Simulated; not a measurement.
In DFT-LDA with PAW potentials, N in the tetragonal phase (P4_2/mnm; N on 4f) relaxes to a = 3.717 Å, c = 4.957 Å.

The Kohn–Sham gap is 6.18 eV (indirect). The valence maximum lies at A and the conduction minimum at Γ.

The workflow started from a Materials Project entry (that database holds measured and hypothetical structures alike); the Crystallography Open Database copy checked does not list it. It is not the usual solid phase (space group No. 205). Symmetry was held in the LDA relaxation; its stability against distortions is not shown here. The substance is a gas or liquid at ambient conditions. A crystal of weakly bound molecules computed without a dispersion correction: the cell and the soft elastic constants depend strongly on that.

Potentials: the later of the program's two PAW sets.
